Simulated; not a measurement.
The relaxed structure here is a generated cell of Te2Mo: the first start was made by placing the elements on the sites of a structure type, and the end was not matched to a known phase here, so it may be hypothetical. Known forms of Te2Mo include space group No. 194.

One stationary structure of Te2Mo. Space group Fm-3m (No. 225), AFLOW prototype AB2_cF12_225_a_c (C1, as in CaF2). Calculation: r2SCAN (plane waves to 500 eV, PAW, scalar-relativistic).

```xyz
3
Lattice="0.0000 3.3197 3.3197 3.3197 0.0000 3.3197 3.3197 3.3197 0.0000" Properties=species:S:1:pos:R:3 pbc="T T T"
Mo     0.0000     0.0000     0.0000
Te     1.6599     1.6599     1.6599
Te     4.9796     4.9796     4.9796
```

* **Volume per atom**: 24.39 Å³
* **Band gap**: no gap (metallic)
* **Density of states at the Fermi level**: about 1.6 states/eV/atom (0.05 eV Fermi–Dirac broadening, 12×12×12 k-mesh)
* **Shortest distances**: Mo–Te 2.87 Å; Te–Te 3.32 Å
* **k-mesh**: 12×12×12

Band energies at high-symmetry points (eV from the Fermi level; labels of this space group; no spin-orbit coupling), from −5 eV up to 3.1 eV:

```csv
point,energies
Γ,-0.73 -0.73 0.18 0.18 0.18
X,-4.93 -4.93 -1.76 -1.76 -0.81 -0.14 1.48 2.47
U,-4.95 -4.60 -2.40 -1.67 -0.27 0.00 1.27 1.61
K,-4.95 -4.60 -2.40 -1.67 -0.27 0.00 1.27 1.61
L,-4.28 -4.28 -3.34 -2.67 -2.67 -2.31 -0.42 -0.42 1.50
W,-3.21 -3.21 -1.69 -0.29 0.21 1.85 1.85 1.91
```

No spin polarisation in the result. A magnetic state may lie lower.

The run could not lower the symmetry of its start; a shaken copy of this end point relaxes with r2SCAN to C2/m (No. 12), 0.10 eV/atom lower.
